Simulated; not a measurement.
## How far is this TiH2 from the hull?

Theory: DFT PBE, scalar-relativistic, plane waves, PAW. Settings: cutoff 420 eV, Γ-centred meshes spaced at most about 0.3 Å⁻¹, and about 0.25 Å⁻¹ or finer for metals (2π included), Gaussian smearing. No spin polarisation.

Formation energies are uncorrected and refer to the elements' standard structures at the same level (H₂ as a molecule).

These are static total energies at zero pressure. With hydrogen, zero-point motion can shift formation energies by some tens of meV/atom.

The competitors are the elements and 4 reference phases of this chemical system (from databases or known types: Ti4H5, Ti4H7, TiH, TiH2), relaxed at the same level; other known phases may be missing.

The candidate was reached from: random cell.

```
Ti H
1.0
     2.74795    0.00000    0.00000
     0.00000    2.74795    0.00000
     0.00000    0.00000    2.92744
Ti H
1 2
Direct
  0.50000 0.50000 0.50000
  0.00000 0.00000 0.50000
  0.00000 0.00000 0.00000
```

Problem. Is it stable, and against what?

Solution. Not the lowest form: another structure of the same formula lies lower. Its formation energy is 0.258 eV/atom. The lowest competing phase at this composition is this:

```
phase       space group             source  share of atoms  ΔE_f (eV/atom)
 TiH2  I4/mmm (No. 139)  Materials Project          1.0000          -0.494
```

The candidate lies 0.75 eV/atom above this phase. The candidate matches no cell in the subsets of the Crystallography Open Database and the Materials Project at hand. The margin is far too high for a likely synthesis.
